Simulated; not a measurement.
TiPbO3 (tetragonal-perovskite type, space group P4mm)

```
CELL_PARAMETERS angstrom
      3.84192     0.00000     0.00000
      0.00000     3.84192     0.00000
      0.00000     0.00000     4.48707
ATOMIC_POSITIONS crystal
  Ti 0.50000 0.50000 0.47506
  Pb 0.00000 0.00000 0.02361
  O  0.50000 0.50000 0.86311
  O  0.50000 0.00000 0.37211
  O  0.00000 0.50000 0.37211
```

This relaxed cell (volume V₀) is scaled evenly in all directions, its shape held. The atoms relax within the cell's symmetry.

The numbers are results of r2SCAN (plane waves to 500 eV, PAW, scalar-relativistic), not measurements. k mesh 9×9×8 (Γ-centred), Fermi-Dirac smearing 0.05 eV. E stands for the smeared free energy. Compression counts positive. Some relaxations began with atoms very close together and may have settled on another branch. With the shape held, the modulus is that of even scaling; a crystal free to change shape is softer. Spin-orbit coupling is left out, though Pb is heavy. TiPbO3 is run without spin polarisation. TiPbO3 was relaxed with its symmetry unable to fall. The zero of ΔE is the relaxed starting cell.

| V (Å³/atom) | ΔE (meV/atom) |
|---|---|
| 11.922 | 55.2 |
| 12.186 | 33.6 |
| 12.451 | 18.0 |
| 12.716 | 7.6 |
| 12.981 | 1.8 |
| 13.246 | 0.0 |
| 13.511 | 1.7 |
| 13.776 | withheld |
| 14.041 | 13.7 |
| 14.306 | 23.3 |
| 14.571 | 34.8 |

### Question
Fit a third-order Birch-Murnaghan form (E₀, V₀, B₀, B₀′ free) to the given rows and predict ΔE at V = 13.776.

### Answer
Least squares on the 10 given rows: ΔE = E₀ + (9V₀B₀/16)·y²·[2 + (B₀′ − 4)y], y = (V₀/V)^(2/3) − 1, with V₀ = 13.244 Å³/atom, B₀ = 104.9 GPa (160.2 GPa = 1 eV/Å³; the term in eV is multiplied by 1000), B₀′ = 5.99, E₀ = 0.02 meV/atom; root-mean-square residual 0.02 meV/atom. At 13.776 the fit gives 6.4 meV/atom; the calculation gives 6.4 meV/atom, the same to the digits shown. For the pressure the fit gives -3.7 GPa against the computed -3.7 GPa.

(Under strain, the slope of the energy per volume gives the stress and its curvature an elastic modulus.)
